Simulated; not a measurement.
Input and command of a calculation (plane waves; scalar-relativistic PAW potentials unless the input names others):

```yaml
crystal:
  lattice:
    - [-1.7785092825, 1.7785092825, 3.5959101687]
    - [1.7785092825, -1.7785092825, 3.5959101687]
    - [1.7785092825, 1.7785092825, -3.5959101687]
  atoms:
    - { symbol: Zn, position: [0.0, 0.0, 0.0] }
    - { symbol: Co, position: [0.75, 0.25, 0.5], spin: 1.97 }
    - { symbol: Co, position: [0.25, 0.75, 0.5], spin: 1.97 }
    - { symbol: Co, position: [0.5, 0.5, 0.0], spin: 2.06 }
basis:
  ecutwfc: 500
kpoints:
  mp_grid: { grid: [18, 18, 18] }
hamiltonian:
  xc: r2scan
  hubbard: { sites: [{ species: Co, l: d, u_eff: 40.0 }] }
scf:
  occupations: { method: gaussian, width: 0.1 }
  max_iter: 100
output:
  forces: true
  eigenvalues: true
  stress: true
magnetization:
  spin_polarized: true
```

```bash
dft run input.yaml --threads 4 --pin off --max-ram 8192MiB --backend cpu --events-out ev --progress --plain --runs-dir out
```

Abridged log:
```
Basis set: ecut = 500 eV, 1145 PW (Γ), exchange–correlation on 144×144×144 points (64 copies of the dense FFT grid, shifted against one another)
Bands: 42, of which v1, the nominal top of the filled ones, is band 32 counted from 1 (31 counted from 0)
Symmetry: 16 space group operations
k-points: 480 of 5832
SCF iter   1: F=—  HF=-18639.825641 eV  |F-HF|=—  |Δ(HF+E_count)|=         —  Δρ=1.17e-1 (↑1.17e-1 ↓1.01e-1) dr2=1.08e1  dr2_τ=1.17e-1  dr2_m=2.38e0  M=5.810 μB ∫|m|=6.532 μB  β_m=0.30  ethr=3.10e-3  ⟨swp⟩=5.9  Hψ=144515  notcnv=0  defer=69
spin=Collinear: Kerker preconditioning applied to the charge; magnetization (m = ρ↑ − ρ↓) channel mixes plain (no charge-response kernel on spin).
SCF iter   2: F=—  HF=-18644.501699 eV  |F-HF|=—  |Δ(HF+E_count)|=    4.68e0  Δρ=1.04e-1 (↑7.21e-2 ↓1.04e-1) dr2=8.68e0  dr2_τ=1.11e-1  dr2_m=1.52e0  M=5.345 μB ∫|m|=6.287 μB  β_m=0.30  ethr=3.10e-3  ⟨swp⟩=3.0  Hψ=77262  notcnv=0  defer=3424  κ⁻¹=1.0e0(r=1)
SCF iter   3: F=—  HF=-18653.913380 eV  |F-HF|=—  |Δ(HF+E_count)|=    9.41e0  Δρ=9.27e-2 (↑4.65e-2 ↓9.27e-2) dr2=5.75e0  dr2_τ=4.83e-2  dr2_m=5.94e-1  M=4.557 μB ∫|m|=5.678 μB  β_m=0.30  ethr=3.10e-3  ⟨swp⟩=3.0  Hψ=87859  notcnv=0  defer=3357  κ⁻¹=2.5e-1(r=2)
SCF iter   4: F=—  HF=-18668.703855 eV  |F-HF|=—  |Δ(HF+E_count)|=    1.48e1  Δρ=1.19e-1 (↑3.53e-2 ↓1.19e-1) dr2=7.00e0  dr2_τ=6.40e-2  dr2_m=1.25e0  M=4.240 μB ∫|m|=4.936 μB  β_m=0.30  ethr=3.10e-3  ⟨swp⟩=3.2  Hψ=76464  notcnv=0  defer=3349  κ⁻¹=4.2e-2(r=3)
SCF iter   5: F=—  HF=-18688.356945 eV  |F-HF|=—  |Δ(HF+E_count)|=    1.97e1  Δρ=2.16e-1 (↑1.08e-1 ↓2.16e-1) dr2=3.33e1  dr2_τ=2.47e-1  dr2_m=1.46e0  M=4.038 μB ∫|m|=4.345 μB  β_m=0.30  ethr=3.10e-3  ⟨swp⟩=3.1  Hψ=91486  notcnv=0  defer=3390  κ⁻¹=9.0e-3(r=4)
SCF iter   6: F=—  HF=-18688.097696 eV  |F-HF|=—  |Δ(HF+E_count)|=   2.59e-1  Δρ=9.18e-2 (↑2.14e-2 ↓9.18e-2) dr2=4.44e0  dr2_τ=1.22e-1  dr2_m=8.16e-1  M=4.050 μB ∫|m|=4.359 μB  β_m=0.30  ethr=3.10e-3  ⟨swp⟩=3.6  Hψ=91480  notcnv=0  defer=3900  κ⁻¹=1.0e-3(r=5)
SCF iter   7: F=—  HF=-18690.608591 eV  |F-HF|=—  |Δ(HF+E_count)|=    2.51e0  Δρ=5.62e-2 (↑5.62e-2 ↓2.05e-2) dr2=2.85e-1  dr2_τ=2.57e-2  dr2_m=5.19e-1  M=4.047 μB ∫|m|=4.332 μB  β_m=0.30  ethr=3.10e-3  ⟨swp⟩=3.4  Hψ=91983  notcnv=0  defer=3714  κ⁻¹=5.5e-4(r=6)
SCF iter   8: F=—  HF=-18692.670375 eV  |F-HF|=—  |Δ(HF+E_count)|=    2.06e0  Δρ=4.47e-2 (↑4.47e-2 ↓1.47e-2) dr2=2.63e-1  dr2_τ=1.63e-2  dr2_m=3.49e-1  M=4.037 μB ∫|m|=4.268 μB  β_m=0.30  ethr=4.53e-4  ⟨swp⟩=2.8  Hψ=87753  notcnv=0  defer=3701  κ⁻¹=2.5e-5(r=7)
   ...
SCF iter  18: F=—  HF=-18694.708780 eV  |F-HF|=—  |Δ(HF+E_count)|=   4.23e-5  Δρ=2.65e-4 (↑2.38e-4 ↓2.65e-4) dr2=7.62e-5  dr2_τ=1.43e-6  dr2_m=2.02e-7  M=4.099 μB ∫|m|=4.172 μB  β_m=1.20  ethr=2.22e-7  ⟨swp⟩=2.5  Hψ=51996  notcnv=0  defer=3659  κ⁻¹=6.4e-5(r=6)
SCF iter  19: F=—  HF=-18694.708793 eV  |F-HF|=—  |Δ(HF+E_count)|=   1.33e-5  Δρ=8.84e-5 (↑8.84e-5 ↓8.71e-5) dr2=1.37e-5  dr2_τ=3.10e-7  dr2_m=2.31e-7  M=4.099 μB ∫|m|=4.172 μB  β_m=1.20  ethr=1.21e-7  ⟨swp⟩=2.1  Hψ=67777  notcnv=0  defer=3660  κ⁻¹=2.5e-5(r=7)
SCF iter  20: F=—  HF=-18694.708788 eV  |F-HF|=—  |Δ(HF+E_count)|=   5.23e-6  Δρ=6.65e-5 (↑6.65e-5 ↓6.62e-5) dr2=3.89e-6  dr2_τ=9.65e-8  dr2_m=6.90e-9  M=4.099 μB ∫|m|=4.172 μB  β_m=1.20  ethr=2.18e-8  ⟨swp⟩=2.2  Hψ=66845  notcnv=0  defer=3660  κ⁻¹=1.4e-5(r=8)
SCF iter  21: F=—  HF=-18694.708790 eV  |F-HF|=—  |Δ(HF+E_count)|=   2.52e-6  Δρ=5.26e-5 (↑5.26e-5 ↓4.90e-5) dr2=2.30e-6  dr2_τ=5.48e-8  dr2_m=5.45e-9  M=4.099 μB ∫|m|=4.172 μB  β_m=1.20  ethr=6.17e-9  ⟨swp⟩=2.0  Hψ=53375  notcnv=0  defer=3660  κ⁻¹=4.1e-6(r=8)
SCF iter  22: F=—  HF=-18694.708792 eV  |F-HF|=—  |Δ(HF+E_count)|=   2.17e-6  Δρ=2.54e-5 (↑2.24e-5 ↓2.54e-5) dr2=5.80e-7  dr2_τ=1.25e-8  dr2_m=8.97e-9  M=4.099 μB ∫|m|=4.172 μB  β_m=1.20  ethr=3.65e-9  ⟨swp⟩=2.4  Hψ=67093  notcnv=0  defer=3660  κ⁻¹=2.9e-6(r=8)
SCF iter  23: F=—  HF=-18694.708793 eV  |F-HF|=—  |Δ(HF+E_count)|=   1.14e-7  Δρ=8.19e-6 (↑8.18e-6 ↓8.19e-6) dr2=5.93e-8  dr2_τ=2.66e-9  dr2_m=1.03e-9  M=4.099 μB ∫|m|=4.172 μB  β_m=1.20  ethr=1.59e-10  ⟨swp⟩=11.5  Hψ=275867  notcnv=0  κ⁻¹=7.7e-5(r=8)
SCF iter  24: F=—  HF=-18694.708793 eV  |F-HF|=—  |Δ(HF+E_count)|=   1.90e-7  Δρ=6.17e-6 (↑5.85e-6 ↓6.17e-6) dr2=2.28e-8  dr2_τ=1.14e-9  dr2_m=8.58e-10  M=4.099 μB ∫|m|=4.172 μB  β_m=1.20  ethr=9.41e-11  ⟨swp⟩=5.3  Hψ=151732  notcnv=0  κ⁻¹=2.8e-5(r=8)
SCF iter  25: F=-18694.708793 eV  HF=-18694.708793 eV  |F-HF|=1.34e-8  |Δ(HF+E_count)|=   1.02e-7  Δρ=3.11e-6 (↑3.11e-6 ↓2.94e-6) dr2=7.14e-9  dr2_τ=2.42e-10  dr2_m=7.29e-11  M=4.099 μB ∫|m|=4.172 μB  ethr=3.61e-11  ⟨swp⟩=5.5  Hψ=156451  notcnv=0
SCF 1 converged in 25 iterations: F = -18694.708793 eV  dr2 = 7.14e-9
this state was not tested for a lower state beside it, because the mixer in use, unlike msr1, does not test its closes by its own steps (another_mixer; see scf.mixing.algorithm and scf.lower_state_search)
SCF converged after 25 iterations
Magnetization: 4.0989 μB (33.5494 up, 29.4506 down)
Absolute magnetization: 4.1345 μB (∫|ρ↑−ρ↓|, with the PAW one-centre terms)
Spin contamination: 0.0063 ħ² per cell (⟨S²⟩ above its minimum at these occupations)
Per-site moments (μB) at R_I (Å): [(0.01482602, 1.03751667), (0.93717369, 1.03751667), (0.93717369, 1.03751667), (1.89573161, 1.03751667)]
Free energy (F): -18694.708793 eV
Harris-Foulkes:  -18694.708793 eV  (|F-HF|=1.34e-8)
Internal energy: -18694.705295 eV  (E = F + TS)
E sigma→0 (E₀):  -18694.707044 eV
Entropy (-TS):   -0.003497 eV (-0.874 meV/atom)
Fermi energy:    14.901677 eV
--- Forces (eV/Å), atoms counted from 1 ---
  atom   1  Zn     0.00000000     0.00000000     0.00000000
  atom   2  Co     0.00000000     0.00000000     0.00000000
  atom   3  Co     0.00000000     0.00000000     0.00000000
  atom   4  Co     0.00000000     0.00000000     0.00000000
--- Stress (GPa, compression-positive) ---
       37.657909       0.000000       0.000000
        0.000000      37.657909       0.000000
        0.000000       0.000000      22.709006
  P = ⅓ Tr σ = 32.6749 GPa (326.749 kbar)
Occupation matrices written to <dir>
```

Q: Find the fault.

A: The fault is an enormous or negative U (hamiltonian.hubbard: not typed → {"sites": [{"species": "Co", "l": "d", "u_eff": 40.0}]}, the first being the value of the sound run). Setting it back cures it. The run converged all the same, with an energy at zero smearing 6.4 eV/atom above the reference's (the Hamiltonian itself differs), pressure 32.67 GPa, largest force 0.000 eV/Å, no gap on the mesh, so convergence alone doesn't show that an input is right. A reference run on usual settings, whose relaxation ended at this geometry, converged, and the end of its own relaxation has pressure 0.00 GPa, largest force 0.000 eV/Å, no gap on the mesh.

Time: 5.3 min on 4 threads of Arm Neoverse N1, with other jobs on the host, peak memory 2.6 GiB.